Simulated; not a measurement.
Phonons of a relaxed structure of Pd by density-functional perturbation theory (low response-accuracy setting, no LO–TO term) at Γ and zone-boundary points with q components 0 or ½ of the primitive reciprocal vectors. These are PBE (plane waves to 420 eV, PAW, scalar-relativistic) values and carry that method's errors. Γ-centred k-mesh 20×20×20, Fermi–Dirac smearing 0.05 eV. The values are rounded to 5 cm⁻¹; in metals and narrow-gap cells they move by 10 % and more with mesh and smearing.

```xyz
1
Lattice="0.0000 1.9714 1.9714 1.9714 0.0000 1.9714 1.9714 1.9714 0.0000" Properties=species:S:1:pos:R:3 pbc="T T T"
Pd     0.0000     0.0000     0.0000
```

Space group Fm-3m (No. 225), fcc (Cu type).

| q | wavenumbers (cm⁻¹; i marks imaginary) |
|---|---|
| Γ | 0 (×3) |
| L (½, 0, 0) | 105 (×2), 215 |
| X (½, ½, 0) | 145 (×2), 210 |

Task: What do these wavenumbers say about the structure?

Result: No instability shows at these points (nothing beyond 15i cm⁻¹, the threshold used here). Other wavevectors were not sampled, so this does not prove stability.

No spin polarisation in the result. A magnetic state may lie lower.
